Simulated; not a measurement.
**RaSe (CsCl-type structure)**

The computed numbers are results of PBE, scalar-relativistic (no spin polarisation) in a plane-wave PAW code at 600 eV, 8×8×8 k-mesh, Gaussian smearing of 0.05 eV; PAW files: the program's generated set soft_2.

```
Ra Se
1.0
     4.09330    0.00000    0.00000
     0.00000    4.09330    0.00000
     0.00000    0.00000    4.09330
Ra Se
1 1
Direct
  0.00000 0.00000 0.00000
  0.50000 0.50000 0.50000
```

This is a trial structure: the heavier alkaline earths' oxides and chalcogenides take the rock-salt structure.

The cell is relaxed to zero pressure at this level.

Elastic constants come from the stress of slightly strained cells with relaxed atoms, in GPa, Voigt order xx, yy, zz, yz, xz, xy in the Cartesian frame of the vectors above.

```
92.7  8.2  8.2  0.0  0.0  0.0
 8.2 92.7  8.2  0.0  0.0  0.0
 8.2  8.2 92.7  0.0  0.0  0.0
 0.0  0.0  0.0  9.4  0.0  0.0
 0.0  0.0  0.0  0.0  9.4  0.0
 0.0  0.0  0.0  0.0  0.0  9.4
```

Task: Work out the Voigt, Reuss and Hill moduli.

Result: Voigt: K = (C11 + C22 + C33 + 2(C12 + C13 + C23))/9 = 36 GPa, G = (C11 + C22 + C33 − C12 − C13 − C23 + 3(C44 + C55 + C66))/15 = 23 GPa. Reuss, from the compliances S = C⁻¹: K = 36 GPa, G = 13.6 GPa. Hill means: K = 36 GPa, G = 18.1 GPa.

Task: And Young's modulus, Poisson's ratio, Pugh's ratio and the anisotropy?

Result: E = 9KG/(3K + G) = 47 GPa, ν = (3K − 2G)/(6K + 2G) = 0.29, K/G = 2.01 (over the 1.75 that Pugh's rule, made for metals, takes as the line between brittle and ductile), universal anisotropy index 5G_V/G_R + K_V/K_R − 6 = 3.3. The eigenvalues of C are 9.4, 9.4, 9.4, 84, 84, 109 GPa, all positive.

Task: What sound velocities and Debye temperature follow for a polycrystal?

Result: With a density of 7.384 g/cm³ (mean mass 152.5 u, 34.29 Å³/atom), K = 36.3 and G = 18.14 GPa from the unrounded constants, v_l = √((K + 4G/3)/ρ) = 2860 m/s and v_t = √(G/ρ) = 1570 m/s. The mean [(1/v_l³ + 2/v_t³)/3]^(−1/3) is 1750 m/s, and θ_D = (ħ/k_B)(6π²/V)^(1/3) v_m ≈ 160 K, with V the volume an atom. This is the low-temperature, elastic estimate.

For a cubic crystal three numbers say it all: C11 = 92.7, C12 = 8.2, C44 = 9.4 GPa. K = (C11 + 2C12)/3 = 36.3 GPa. The two shear moduli are C44 and C′ = (C11 − C12)/2 = 42.3 GPa, so Zener's ratio C44/C′ is 0.22: the crystal is stiffest along ⟨100⟩ and softest along ⟨111⟩. The Cauchy pressure C12 − C44 is -1.2 GPa; pair forces would make it zero if every atom sat on a centre of inversion, as here.

The equation of state, an independent route, gives B0 = 36 GPa, against 36 GPa here.

These numbers lack spin–orbit coupling.

Wall time of the runs with 2 atoms in the input, where recorded: PBE single point (8 runs), 4.7 to 25 s each; PBE elastic-constant run, 51 s. They ran on 2 threads (processor not recorded). The times give a sense of scale, and aren't a controlled comparison. The program was a development build.
